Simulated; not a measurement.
Polymorphs of SnGe, each relaxed with plane-wave PAW PBEsol:

A: Pmma
a = 4.2996 Å, b = 4.3297 Å, c = 6.1581 Å, α = 90.00°, β = 90.00°, γ = 90.00°

```csv
atom,site,symmetry,x,y,z
Ge,2e,mm2,0.2500,0.0000,0.1091
Sn,2f,mm2,0.2500,0.5000,0.3569
```

B: Pmma
a = 4.3282 Å, b = 4.3015 Å, c = 12.3152 Å, α = 90.00°, β = 90.00°, γ = 90.00°

```csv
atom,site,symmetry,x,y,z
Ge,2e,mm2,0.2500,0.0000,0.3374
Ge,2f,mm2,0.2500,0.5000,0.4461
Sn,2e,mm2,0.7500,0.0000,0.2133
Sn,2f,mm2,0.7500,0.5000,0.0702
```

Question: Put the candidates in order of energy per atom at 0 K, lowest first, for PBEsol.

Answer: A (+0 meV/atom), B (+7 meV/atom)

Typed or built starts, not in the databases checked: A; B. All cells were relaxed under the symmetry of their starts (and spin orders); stability against distortions was not tested throughout. Scalar-relativistic: spin–orbit coupling is off unless named, which matters more the heavier the elements.

Energies hold the estimated change up to a 700 eV cutoff; steps of a few meV lie near the error of the meshes.

Potentials: the earlier of the program's two PAW sets. The files were generated under PBE; for other functionals the program regenerates the frozen cores, and for LDA and PBEsol the local potential too.
